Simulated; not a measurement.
## How far is this YSb from the hull?

These are results of an electronic-structure code, DFT PBE, scalar-relativistic, plane waves, PAW, not measurements. All cells share a 420 eV cutoff and Γ-centred k meshes spaced at most about 0.3 Å⁻¹ (about 0.25 or finer for metals, 2π included). No spin polarisation.

Energies over the elements count from the elements' standard structures at the same level, with no fitted energy shifts.

Temperature and zero-point effects are left out. These runs have no spin–orbit coupling, which can matter for Sb.

The competitors are the elements and 4 reference phases of this chemical system (from databases or known types: Y3Sb, Y4Sb3, Y5Sb3, YSb), relaxed at the same level; other known phases may be missing.

The candidate was reached from: TiMo type (Cmmm) distorted into a subgroup, changed on relaxing.

```xyz
2
Lattice="2.3240 -2.9711 0.0000 2.3240 2.9711 0.0000 0.0000 0.0000 4.0493" Properties=species:S:1:pos:R:3 pbc="T T T"
Y     2.3240    0.0000    2.0247
Sb    0.0000    0.0000    0.0000
```

**Question.** Is it stable, and against what?

**Answer.** Not the lowest form: another structure of the same formula lies lower. Its formation energy is -0.902 eV/atom. The lowest competing phase at this composition is this:

```tsv
phase	space group	source	share of atoms	ΔE_f (eV/atom)
YSb	Fm-3m (No. 225)	COD	1.0000	-1.182
```

The candidate lies 0.28 eV/atom above this phase. The candidate matches no cell in the subsets of the Crystallography Open Database and the Materials Project at hand. The margin is far too high for a likely synthesis.
